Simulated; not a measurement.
**Mn3AgN (Pm-3m): electronic heat capacity from the density of states**

Method: DFT r2SCAN, scalar-relativistic, plane waves, PAW.

Settings: cutoff 500 eV, Γ-centred mesh 10×10×10 on the computed 5-atom cell, Gaussian smearing of 0.10 eV; collinear spin from starting moments 3.63 3.63 3.63 0 0 μB.

Relaxed cell: Pm-3m, a = 4.027 Å, b = 4.027 Å, c = 4.027 Å, α = 90.00°, β = 90.00°, γ = 90.00°, 5 atoms in the primitive cell. Whether it is the stable form of this composition wasn't checked.

The density of states at the Fermi level is 1.108 states/eV in the cell of 5 atoms (1 formula unit; both spins, tetrahedra on a 15×15×15 mesh). The run ends with a moment of 10.91 μB a cell (largest on a site 3.30 μB), and the figure is for this state; a paramagnetic sample can have a quite different one. Another magnetic order, if the compound takes it, can change N(E_F) and the shape of the cell a good deal, and may open a gap, where γ is close to zero.

Question: What Sommerfeld coefficient does this give?

Answer: Per formula unit N(E_F) = 1.108 states/eV. γ = (π²/3) k_B² N(E_F) N_A = 2.357 mJ/(mol K²) per state/eV, so γ = 2.6 mJ/(mol K²), a mole of formula units. This is the bare band result: a measured γ of the same phase and magnetic order is as a rule larger by a factor 1 + λ from phonons and spin fluctuations. N(E_F) at one energy is sensitive to the mesh where the density of states has sharp peaks.

The state reached may not be the lowest one. Moments started parallel, and an antiferromagnetic order may lie lower.

Only this magnetic start was tried.

Cost: 1 run of about 1.2 core-minutes, on Intel Xeon 6975P-C (Granite Rapids) (shared hosts).